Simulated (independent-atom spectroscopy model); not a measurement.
Simulated ion backscattering from a thin film (Rutherford cross sections with L'Ecuyer screening, mean atomic weights, no energy loss or resonances); ideal resolution, and atoms about as light as the ion give no peak. Conditions: 1.5 MeV ⁴He ions, scattering angle 120°.

Q: Which composition gives this spectrum?

```
energy (keV)  relative intensity
         911                 3.5
        1222                77.1
        1390               100.0
```

In this model the signal per atom, relative to the largest, is 0.0346 for the peak at 911, 0.193 for the peak at 1222, 1.00 for the peak at 1390.

A. Gd₂Mg₃Ni₅
B. GdMg₃Ni₈
C. GdMgNi₄
D. Gd₂MgNi₂

A: C. Assignments: 911 Mg, 1222 Ni, 1390 Gd. Intensity over signal per atom gives Mg 3.5/0.0346 ≈ 100, Ni 77.1/0.193 ≈ 400, Gd 100.0/1.00 ≈ 100, in the ratio 1 : 4 : 1.
